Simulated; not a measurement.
HfSi2:
```cif
data_Hf4Si8
_chemical_formula_sum 'Si8 Hf4'
_space_group_name_H-M_alt 'Cmcm'
_space_group_IT_number 63
_space_group_name_Hall '-C 2c 2'
_cell_length_a 3.68409
_cell_length_b 14.58444
_cell_length_c 3.65934
_cell_angle_alpha 90.000
_cell_angle_beta 90.000
_cell_angle_gamma 90.000
loop_
_space_group_symop_operation_xyz
  'x, y, z'
  '-x, -y, -z'
  '-x, -y, z+1/2'
  'x, y, -z+1/2'
  'x, -y, -z'
  '-x, y, z'
  '-x, y, -z+1/2'
  'x, -y, z+1/2'
  'x+1/2, y+1/2, z'
  '-x+1/2, -y+1/2, -z'
  '-x+1/2, -y+1/2, z+1/2'
  'x+1/2, y+1/2, -z+1/2'
  'x+1/2, -y+1/2, -z'
  '-x+1/2, y+1/2, z'
  '-x+1/2, y+1/2, -z+1/2'
  'x+1/2, -y+1/2, z+1/2'
loop_
_atom_site_label
_atom_site_type_symbol
_atom_site_symmetry_multiplicity
_atom_site_Wyckoff_symbol
_atom_site_fract_x
_atom_site_fract_y
_atom_site_fract_z
_atom_site_occupancy
Si1 Si 4 c 0.00000 0.05438 0.25000 1
Si2 Si 4 c 0.00000 0.24975 0.75000 1
Hf1 Hf 4 c 0.00000 0.39455 0.25000 1
```
(The calculation used a cell of 6 atoms; values per cell refer to that cell.)

Relaxed at zero pressure with the unnamed program at the PBE level (PAW).

Task: The volume is raised by 3 % and shape and atoms relax at that volume. What pressure results, and how do the axes share the change?

Result: -3.6 GPa; a 0.9 %, b 1.4 %, c 0.7 %; the energy rises by 6 meV/atom.

Task: Give the new structure.

Result: 
Space group Cmcm (No. 63); a = 3.717 Å, b = 14.789 Å, c = 3.684 Å, α = β = γ = 90.00°

| atom | site | symmetry | x | y | z |
|---|---|---|---|---|---|
| Si | 4c | m2m | 0.0000 | 0.0539 | 0.2500 |
| Si | 4c | m2m | 0.0000 | 0.2497 | 0.7500 |
| Hf | 4c | m2m | 0.0000 | 0.3940 | 0.2500 |

The phase is kept; no other phase was compared at this pressure.

Symmetry was held in the PBE relaxation. The run is not spin-polarised. Spin–orbit coupling is left out wherever it is not named.

Potentials: the later of the program's two PAW sets.
